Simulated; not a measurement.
Clean, relaxed (001) surface of LiPt, space group P-6m2 (No. 187) (top face towards +c; atoms held fixed, by place in the list: 1, 2):

```
CELL_PARAMETERS angstrom
2.71960 0.00000 0.00000
-1.35980 2.35524 0.00000
0.00000 0.00000 23.30953
ATOMIC_POSITIONS crystal
Li 0.00000 0.00000 0.36466
Pt 0.66667 0.33333 0.45489
Li 0.00000 0.00000 0.55006
Pt 0.66667 0.33333 0.63544
```

All numbers below come from DFT PBEsol, scalar-relativistic, plane waves, PAW. Settings: cutoff 420 eV, Γ-centred mesh 12×12×1 on the computed 4-atom cell, Gaussian smearing of 0.10 eV; no spin polarisation. The cell repeats along c with a dipole correction in the vacuum.

C (atom) is adsorbed on the top face, one adsorbate per 6.4 Å², and relaxed from 3 starting sites (fractions of a and b). E_ads counts from the clean slab and the free adsorbate (spin-polarised where it has unpaired electrons); negative means bound. Heights count from the highest slab atom after relaxation. Δφ is the top face's. Δp counts per cell along +c. Bonded neighbours lie within 1.25 times the sum of covalent radii (1.35 for H) and, on that scale, within 12 % of the closest. With the adsorbate the cell is lengthened along c to keep the vacuum.

```tsv
start	ends at	E_ads (eV)	height (Å)	shortest contact	Δφ (eV)	Δp (e·Å)
top (Pt) at (0.67, 0.33)	(0.67, 0.33), 1 bonded neighbour (Pt)	-4.14	1.82	C–Pt 1.82 Å	+0.95	-0.032
hollow (Pt-Pt-Pt) at (0.33, 0.67)	(0.33, 0.67), 3 bonded neighbours (Pt)	-4.63	1.23	C–Pt 2.00 Å	+0.56	-0.018
bridge (Pt-Pt) at (0.17, 0.83)	(0.33, 0.67), 3 bonded neighbours (Pt)	-4.63	1.24	C–Pt 2.00 Å	+0.58	-0.019
```


Each end is the local minimum or symmetric point that its start leads to. The slab is only 6.3 Å thick, so the energies aren't converged with thickness.

The adsorbed runs have no spin polarisation, so weakly bound open-shell ends lie too high.

Cost: 4 runs of about 4.5 core-minutes in all, on Intel Xeon Platinum 8375C (Ice Lake) (shared hosts).